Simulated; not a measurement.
Data sheet: N (DFT)

N:
```
CELL_PARAMETERS angstrom
      4.43385     0.00000     0.00000
     -2.21692     3.83982     0.00000
      0.00000     0.00000     7.49337
ATOMIC_POSITIONS crystal
  N  0.33333 0.66667 0.32340
  N  0.66667 0.33333 0.67660
  N  0.66667 0.33333 0.82340
  N  0.33333 0.66667 0.17660
```

Space group P6_3/mmc (No. 194); conventional cell a = b = 4.434 Å, c = 7.493 Å, α = β = 90.00°, γ = 120.00°.

Method: plane-wave PAW PBEsol. Structure relaxed to zero pressure with the same functional. Other levels are named where they apply.

### Cell and energy

* **Volume per atom**: 31.89 Å³
* **Density**: 0.73 g/cm³

### Electronic structure

* **Band gap**: 7.46 eV (indirect)
* **Valence-band maximum**: at Γ
* **Conduction-band minimum**: at K (2 equivalent valleys)
* **Smallest direct gap on the standard path**: 7.64 eV

### Mechanics

- Bulk modulus (Birch–Murnaghan fit) = 3 kbar
- Pressure derivative B′ = 9.6
- Elastic constants (relaxed ions, GPa) = C11 = 0.5, C12 = 0.3, C13 = 0.4, C33 = 0.9, C44 = -0.2
- Mechanical stability = marginal (the smallest eigenvalue of C is near zero)

The workflow started from a Materials Project entry (that database holds measured and hypothetical structures alike); the Crystallography Open Database copy checked does not list it. It is not the usual solid phase (space group No. 205). The PBEsol relaxation kept the symmetry of its start; its stability against distortions is not shown here. The substance is a gas or liquid at ambient conditions. A crystal of weakly bound molecules computed without a dispersion correction: the cell and the soft elastic constants depend strongly on that.

Potentials: the later of the program's two PAW sets.
